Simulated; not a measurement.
The computed numbers are results of PBE+U (U_eff = 4 eV on X's open shell), scalar-relativistic (collinear spin) in a plane-wave PAW code at 420 eV, Γ-centred 10×10×5 mesh, 0.05 eV Gaussian smearing; PAW files: the program's generated set soft_2.

A crystal of composition XAg2, relaxed at this level of theory, gives this pattern between 10° and 80°.

Cu Kα1 powder pattern (kinematic, no thermal factors).
```
2θ (°)  relative intensity
 18.56                   7
 25.20                  22
 33.31                  66
 36.79                 100
 37.62                   3
 38.40                   5
 47.83                  24
 51.12                   5
 51.73                   2
 53.64                   1
 54.81                   6
 57.85                   6
 61.82                  43
 62.39                   3
 68.42                  16
 69.95                   8
 73.68                   2
 74.67                   1
 75.66                   1
 78.26                  11
 79.72                  11
```

Q: Which lattice and cell does the pattern come from?

A: Tetragonal, space group I4/mmm (No. 139), a = 3.801 Å, b = 3.801 Å, c = 9.555 Å, α = 90.00°, β = 90.00°, γ = 90.00°. The line positions fix the lattice at most, not the space group, and lines under 1 % of the strongest aren't listed; this is the group of the computed cell.

A compound XAg2 has these computed properties.

```yaml
Band_gap: zero (metallic)
Density_of_states_at_the_Fermi_level: 0.40 states/(eV·atom)
Magnetic_state: antiferromagnetic
Site_spin_moments: X 6.99, -6.99 μB
Spin_moment_of_the_cell: 0.00 μB
Bader_charges: X 1.25; Ag -0.63 e
f_electrons_orthogonalised_atomic_orbitals: X 7.04
```

Sites: X on 2a, Ag on 4e.

Q: Which element is X?
A. Ra
B. Cm
C. Ac
D. Th

A: B. X is Cm, so the compound is CmAg2.

This is a trial structure made by placing the elements on a prototype's sites, so it needn't be the stable form.

No spin–orbit coupling, a notable omission for heavy elements. The run wasn't fully tested for a lower electronic state. Site moments are of spin, integrated over atomic spheres.

The run behind this (6 atoms in its input, 2 SCF iterations) needed 7.8 min of wall time on 2 threads (processor not recorded). The program was a development build.
